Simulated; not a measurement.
**Calculated quadrupolar parameters for Sn5O6**

The cell is a Materials Project structure (computed, not necessarily an observed phase), taken as it stands.

```
Sn O
1.0
    13.84555    0.00000    0.00000
     0.00000    4.89428    0.00000
    -0.17841    0.00000    5.79648
Sn O
10 12
Cartesian
  1.3118 4.8888 1.0268
  4.1609 4.8936 3.7967
  1.2226 2.4527 3.9250
  12.4446 2.4416 1.8715
  9.4170 2.4465 4.8981
  12.3554 0.0055 4.7697
  9.5062 0.0006 1.9998
  6.8336 2.4471 2.8982
  4.2501 2.4478 0.8984
  6.9228 0.0000 0.0000
  4.8723 0.8772 5.5909
  8.7948 4.0170 0.2056
  8.7056 3.3244 3.1038
  7.6529 0.9684 1.6840
  6.0143 3.9259 4.1125
  13.1572 1.5485 3.6427
  13.2464 0.8986 0.7444
  4.9615 1.5699 2.6926
  0.5100 3.3458 2.1538
  0.4207 3.9956 5.0521
  6.1035 3.4155 1.2143
  7.5637 1.4788 4.5822
```

Sites (sets of like atoms) are named by element and the number of their first atom in this list.

All values are calculated (DFT, PBE, plane waves and PAW (field gradients read without the response of the frozen cores, which leaves them typically 4 to 6 % off), scalar-relativistic, 420 eV cutoff, Γ-centred 3×6×5 k-points, Fermi–Dirac smearing 0.05 eV), not measured.

Conventions: |V_zz| ≥ |V_yy| ≥ |V_xx|, η = (V_xx − V_yy)/V_zz, C_Q = eQV_zz/h. Directions are in the Cartesian axes of the cell vectors above, for the atom listed; none is given where the gradient is under 0.02 or η is above 0.95.

```tsv
site	first atom	first shell	V_zz (10²¹ V/m²)	η	direction of V_zz (x, y, z)
Sn1	1	3 O at 2.07–2.13 Å	-25.3	0.44	0.86 0.48 0.20
Sn2	2	3 O at 2.08–2.12 Å	-24.0	0.39	0.88 0.42 0.21
Sn8	8	6 O at 2.08 Å	5.48	0.90	0.47 0.69 -0.55
O11	11	3 Sn at 2.08–2.12 Å	-8.83	0.20	0.42 0.67 -0.61
O14	14	3 Sn at 2.08–2.11 Å	-9.69	0.26	0.43 0.69 -0.58
O16	16	3 Sn at 2.07–2.13 Å	-7.32	0.13	-0.42 0.68 0.61
```

At Sn1, Sn2, O11, O14 and O16 V_zz stands upright on the plane through its three neighbours (within 5°) in each case.

The largest force is 0.4 eV/Å, so the atoms aren't at the calculated equilibrium and relaxing them would move these values. Without spin–orbit coupling (the program notes it for Sn) the gradients can shift by some per cent, and by up to a factor of two, as the program warns.

The run took 41 s of wall time (40 s of CPU time) and 1.4 GiB at its peak, on 1 thread of AMD EPYC 9R45 (Zen 5) (x86_64; 16 cores open to the job, memory cap 3.0 GiB, no GPU), a shared host with a load of 0.2 a core.
